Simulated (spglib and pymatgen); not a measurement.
**Li3BrO: one structure**

Given:

```yaml
crystal:
  lattice:
    - [3.94864, 0.00000, 0.00000]
    - [0.00000, 3.94864, 0.00000]
    - [0.00000, 0.00000, 3.94864]
  atoms:
    - { symbol: Li, position: [0.50000, 0.00000, 0.00000] }
    - { symbol: Li, position: [0.00000, 0.50000, 0.00000] }
    - { symbol: Li, position: [0.00000, 0.00000, 0.50000] }
    - { symbol: Br, position: [0.50000, 0.50000, 0.50000] }
    - { symbol: O, position: [0.00000, 0.00000, 0.00000] }
```

### Question
Determine the space group and list the independent atoms.

### Answer
Cubic, point group m-3m, Pearson symbol cP5, anti-perovskite structure; the primitive cell holds 5 atoms. Sites, in one of the equivalent choices of origin:

Space group Pm-3m (No. 221); a = 3.949 Å, b = 3.949 Å, c = 3.949 Å, α = 90.00°, β = 90.00°, γ = 90.00°

| atom | site | symmetry | x | y | z |
|---|---|---|---|---|---|
| Li | 3d | 4/mm.m | 0.0000 | 0.0000 | 0.5000 |
| Br | 1b | m-3m | 0.5000 | 0.5000 | 0.5000 |
| O | 1a | m-3m | 0.0000 | 0.0000 | 0.0000 |

Coordinates from mp-28593 of the Materials Project (computed, not measured). By spglib and pymatgen, symprec 0.01 Å.
